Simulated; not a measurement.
# Li4TeO5 — electric field gradients

The cell is a computed structure from the Materials Project (it need not be an observed phase).

Space group P-1 (No. 2); a = 5.0847, b = 5.1422, c = 7.7247 Å, α = 107.72°, β = 102.03°, γ = 101.67°.

| site | Wyckoff | site symmetry | x | y | z |
| --- | --- | --- | --- | --- | --- |
| Li1 | 2i | 1 | 0.4265 | 0.8046 | 0.3196 |
| Li3 | 1b | -1 | 0.0000 | 0.0000 | 0.5000 |
| Li4 | 1d | -1 | 0.5000 | 0.0000 | 0.0000 |
| Li5 | 2i | 1 | 0.2297 | 0.3945 | 0.8878 |
| Li7 | 2i | 1 | 0.2962 | 0.6145 | 0.6039 |
| Te | 2i | 1 | 0.8910 | 0.7890 | 0.7878 |
| O11 | 2i | 1 | 0.5749 | 0.6100 | 0.8470 |
| O13 | 2i | 1 | 0.0512 | 0.5631 | 0.3311 |
| O15 | 2i | 1 | 0.1322 | 0.8306 | 0.0440 |
| O17 | 2i | 1 | 0.2196 | 0.9902 | 0.7507 |
| O19 | 2i | 1 | 0.3369 | 0.1832 | 0.4282 |

One atom of each set is listed.

Level of theory: DFT, r2SCAN, plane waves and PAW, scalar-relativistic, 500 eV cutoff, Γ-centred 5×5×4 k-points, Fermi–Dirac smearing 0.02 eV.

V_zz is the principal component of the electric field gradient with the largest magnitude, η = (V_xx − V_yy)/V_zz and C_Q = eQV_zz/h.

Li-6: I = 1, Q = -0.8080 mb; ¹⁷O: I = 5/2, Q = -25.58 mb. Quadrupole moments are those of Pyykkö's year-2017 table.

Q: Which values are expected at the nuclei?

A: 

```
site  atoms                                                    first shell  V_xx, V_yy, V_zz (10²¹ V/m²)     η  C_Q (MHz)
 Li1      2                                             6 O at 2.04–2.39 Å          -0.022, -0.089, 0.11  0.60     -0.002
 Li3      1                                             6 O at 2.04–2.33 Å           -0.076, -0.11, 0.19  0.20     -0.004
 Li4      1                                             6 O at 2.04–2.15 Å          0.004, 0.035, -0.039  0.79      0.001
 Li5      2                                             6 O at 2.01–2.40 Å           0.033, 0.073, -0.11  0.38      0.002
 Li7      2                                             6 O at 2.05–2.30 Å          0.002, 0.070, -0.072  0.95      0.001
  Te      2  6 O at 1.88–2.03 Å, 1 Te at 3.14 Å; also 11 Li at 2.86–3.09 Å             1.32, 7.45, -8.77  0.70          –
 O11      2                            1 Te at 1.90 Å, 5 Li at 2.02–2.15 Å           -5.86, -6.04, 11.91  0.02      -7.37
 O13      2                            1 Te at 1.88 Å, 5 Li at 2.05–2.33 Å           -4.84, -6.88, 11.72  0.17      -7.25
 O15      2                       2 Te at 2.02–2.03 Å, 4 Li at 2.04–2.40 Å             0.83, 8.65, -9.48  0.83       5.86
 O17      2                            1 Te at 1.90 Å, 5 Li at 2.01–2.15 Å           -5.93, -6.12, 12.05  0.02      -7.45
 O19      2                            1 Te at 1.89 Å, 5 Li at 2.04–2.30 Å           -4.79, -6.57, 11.35  0.16      -7.02
```

At O11, O13, O17 and O19 V_zz points along its shortest bond, to Te (within 2°) in each case.

Te has no stable isotope with a ground-state quadrupole moment in the table, so no C_Q is given.

Without spin–orbit coupling the gradients at and beside Te can be off by some per cent, at some sites by more. With these PAW files V_zz is typically within 2 to 3 % of all-electron values, but misses above 10 % occur on Li. Where η is near 1 the sign of V_zz means little.

Cost: the run behind this (20 atoms in its input) needed 1.8 min of wall time on one thread of Intel Xeon Platinum 8259CL (Skylake/Cascade Lake). The command was `dft run input.yaml --threads 1 --pin off --max-ram 2560MiB --backend cpu --events-out ev --progress --plain --runs-dir out`. The host was shared, and the program was a development build.
